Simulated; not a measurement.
input.yaml:

```yaml
crystal:
  lattice:
    - [0.0, 3.5503780593, 3.5503780593]
    - [3.5503780593, 0.0, 3.5503780593]
    - [3.5503780593, 3.5503780593, 0.0]
  atoms:
    - { symbol: Ra, position: [0.0, 0.0, 0.0] }
    - { symbol: Ni, position: [0.5, 0.5, 0.5], spin: 0.05 }
    - { symbol: Ni, position: [0.25, 0.25, 0.25], spin: 0.05 }
    - { symbol: Ni, position: [0.75, 0.75, 0.75], spin: 0.05 }
basis:
  ecutwfc: 600
  ecutrho_ratio: 5
kpoints:
  mp_grid: { grid: [8, 8, 8] }
hamiltonian:
  xc: pbesol
scf:
  occupations: { method: gaussian, width: 0.05 }
output:
  forces: true
  stress: true
  eigenvalues: true
  populations: true
magnetization:
  spin_polarized: true
```

This is a trial structure made by placing the elements on a prototype's sites, so it needn't be the stable form.

Output, machine lines left out:

```
Pseudopotentials: kind: paw
Pseudopotential: Ra, paw, valence charge 20, recommended cutoff 540 eV (normal), Ra.paw
Pseudopotential: Ni, paw, valence charge 18, recommended cutoff 420 eV (normal), Ni.paw
Crystal: 4 atoms, lattice volume = 89.506 Å³
Basis set: ecut = 600 eV, 2975 PW (Γ), exchange–correlation on 90×90×90 points (8 copies of the dense FFT grid, shifted against one another)
Bands: 45, of which v1, the nominal top of the filled ones, is band 37 counted from 1 (36 counted from 0)
Symmetry: 48 space group operations
Space group: Fm-3m (ITA 225), of the structure as read, at distance tolerance 4.5e-5 Å
Magnetic group: BNS 225.116 (UNI 1618), of the structure as read, at distance tolerance 4.5e-5 Å
k-points: 29 of 512
Initial density: superposition of atomic densities (chi_scale 0.1, normalization cell, long waves kept (reshape's long-wave potential 0.00 eV rms))
Starting moments: Σ|m| = 0.15 μB on 3 of 4 sites
Initial wavefunctions: pseudopotential atomic-orbital guess
Functional: x = pbesol(κ = 0.804, μ = 0.12346), c = pbesol(β = 0.046)
```

```
SCF iter   1: F=—  HF=-32596.776092 eV  |F-HF|=—  |Δ(HF+E_count)|=         —  Δρ=1.60e-1 (↑3.84e-2 ↓1.60e-1)  dr2=1.21e1  dr2_m=7.75e0  M=3.268 μB ∫|m|=3.456 μB  β_m=0.30  ethr=3.10e-3  ⟨swp⟩=8.4  Hψ=11831  notcnv=0  defer=7
Mixer restart at iter 1: flushing history
SCF iter   2: F=—  HF=-32592.681837 eV  |F-HF|=—  |Δ(HF+E_count)|=    4.09e0  Δρ=5.92e-2 (↑5.92e-2 ↓3.78e-2)  dr2=8.92e-1  dr2_m=1.76e0  M=2.368 μB ∫|m|=2.561 μB  β_m=0.34  ethr=3.10e-3  ⟨swp⟩=3.0  Hψ=5503  notcnv=0  defer=123
SCF iter   3: F=—  HF=-32593.810099 eV  |F-HF|=—  |Δ(HF+E_count)|=    1.13e0  Δρ=2.12e-2 (↑2.12e-2 ↓1.65e-2)  dr2=4.20e-1  dr2_m=2.00e-1  M=1.690 μB ∫|m|=1.935 μB  β_m=0.44  ethr=1.21e-3  ⟨swp⟩=2.7  Hψ=4400  notcnv=0  defer=134
SCF iter   4: F=—  HF=-32594.884207 eV  |F-HF|=—  |Δ(HF+E_count)|=    1.07e0  Δρ=4.01e-2 (↑9.10e-3 ↓4.01e-2)  dr2=9.24e-1  dr2_m=3.71e-1  M=0.765 μB ∫|m|=1.083 μB  β_m=0.70  ethr=5.67e-4  ⟨swp⟩=3.9  Hψ=4157  notcnv=0  defer=134
SCF iter   5: F=—  HF=-32595.814736 eV  |F-HF|=—  |Δ(HF+E_count)|=   9.31e-1  Δρ=3.75e-2 (↑1.08e-2 ↓3.75e-2)  dr2=5.47e-1  dr2_m=4.44e-1  M=0.030 μB ∫|m|=0.291 μB  β_m=0.86  ethr=5.67e-4  ⟨swp⟩=2.6  Hψ=3995  notcnv=0  defer=137
SCF iter   6: F=—  HF=-32596.007385 eV  |F-HF|=—  |Δ(HF+E_count)|=   1.93e-1  Δρ=2.96e-2 (↑8.06e-3 ↓2.96e-2)  dr2=5.84e-1  dr2_m=2.01e-1  M=0.022 μB ∫|m|=0.199 μB  β_m=0.93  ethr=5.67e-4  ⟨swp⟩=2.1  Hψ=3507  notcnv=0  defer=154
SCF iter   7: F=—  HF=-32596.151600 eV  |F-HF|=—  |Δ(HF+E_count)|=   1.44e-1  Δρ=1.86e-2 (↑1.25e-2 ↓1.86e-2)  dr2=5.07e-1  dr2_m=3.32e-2  M=0.010 μB ∫|m|=0.083 μB  β_m=0.68  ethr=5.67e-4  ⟨swp⟩=3.0  Hψ=4110  notcnv=0  defer=154
SCF iter   8: F=—  HF=-32596.101885 eV  |F-HF|=—  |Δ(HF+E_count)|=   4.97e-2  Δρ=4.98e-3 (↑1.12e-3 ↓4.98e-3)  dr2=2.16e-2  dr2_m=5.96e-3  M=0.002 μB ∫|m|=0.041 μB  β_m=0.63  ethr=5.67e-4  ⟨swp⟩=3.0  Hψ=4522  notcnv=0  defer=155
SCF iter   9: F=—  HF=-32596.099588 eV  |F-HF|=—  |Δ(HF+E_count)|=   2.30e-3  Δρ=2.62e-3 (↑1.56e-3 ↓2.62e-3)  dr2=3.56e-3  dr2_m=3.08e-3  M=0.003 μB ∫|m|=0.035 μB  β_m=0.81  ethr=2.93e-5  ⟨swp⟩=1.8  Hψ=2828  notcnv=0  defer=155
...
SCF iter  16: F=—  HF=-32596.102252 eV  |F-HF|=—  |Δ(HF+E_count)|=   2.08e-7  Δρ=9.72e-6 (↑9.72e-6 ↓8.59e-6)  dr2=1.98e-7  dr2_m=3.09e-10  M=0.000 μB ∫|m|=0.000 μB  β_m=0.74  ethr=9.96e-11  ⟨swp⟩=2.0  Hψ=4597  notcnv=0  defer=155
SCF iter  17: F=—  HF=-32596.102252 eV  |F-HF|=—  |Δ(HF+E_count)|=   5.06e-9  Δρ=2.12e-6 (↑2.12e-6 ↓2.07e-6)  dr2=1.10e-8  dr2_m=4.47e-10  M=0.000 μB ∫|m|=0.000 μB  β_m=0.87  ethr=9.96e-11  ⟨swp⟩=2.0  Hψ=3969  notcnv=0  defer=155
SCF iter  18: F=—  HF=-32596.102252 eV  |F-HF|=—  |Δ(HF+E_count)|=   1.64e-9  Δρ=1.01e-6 (↑1.01e-6 ↓6.25e-7)  dr2=2.41e-9  dr2_m=4.58e-11  M=0.000 μB ∫|m|=0.000 μB  β_m=0.84  ethr=1.49e-11  ⟨swp⟩=2.1  Hψ=3410  notcnv=0  defer=155
SCF iter  19: F=-32596.102252 eV  HF=-32596.102252 eV  |F-HF|=7.73e-9  |Δ(HF+E_count)|=  5.64e-10  Δρ=1.62e-6 (↑1.61e-6 ↓1.62e-6)  dr2=8.34e-9  dr2_m=9.26e-13  M=0.000 μB ∫|m|=0.000 μB  ethr=3.26e-12  ⟨swp⟩=8.8  Hψ=10107  notcnv=0
```

```
SCF 1 converged in 19 iterations: F = -32596.102252 eV  dr2 = 8.34e-9
SCF converged after 19 iterations
Magnetization: 0.0000 μB (37.0000 up, 37.0000 down)
Absolute magnetization: 0.0000 μB (∫|ρ↑−ρ↓|, with the PAW one-centre terms)
Per-site moments (μB) at R_I (Å): [(0.00000, 1.26832), (0.00000, 1.26832), (0.00000, 1.26832), (0.00000, 1.26832)]
Free energy (F): -32596.102252 eV
E sigma→0 (E₀):  -32596.101493 eV
Entropy (-TS):   -0.001518 eV (-0.380 meV/atom)
Fermi energy:    11.329218 eV
--- Forces (eV/Å), atoms counted from 1 ---
  atom   1  Ra     0.00000000     0.00000000     0.00000000
  atom   2  Ni     0.00000000     0.00000000     0.00000000
  atom   3  Ni     0.00000000     0.00000000     0.00000000
  atom   4  Ni     0.00000000     0.00000000     0.00000000
--- Stress (GPa, compression-positive) ---
      -12.052119       0.000000       0.000000
        0.000000     -12.052119       0.000000
        0.000000       0.000000     -12.052119
  P = ⅓ Tr σ = -12.0521 GPa (-120.521 kbar)
--- Löwdin populations: 4 sites ---
  site symbol       q [e]    m [muB]
     0     Ra     18.7374     0.0000
     1     Ni     18.0019     0.0000
     2     Ni     18.0621     0.0000
     3     Ni     18.0621     0.0000
```

In short (PBEsol): pressure -12.1 GPa, gap on the mesh zero (metallic), no spin moment left.

Total energies depend on the potentials used, so only differences within one code and one set of settings carry meaning.

No spin–orbit coupling, a notable omission for heavy elements. The starting moments died out; a magnetic state reached from other starts isn't excluded.

Run time: the PBEsol single point behind this (4 atoms in its input) took 81 s of wall time on 4 threads (processor not recorded). The program was a development build.
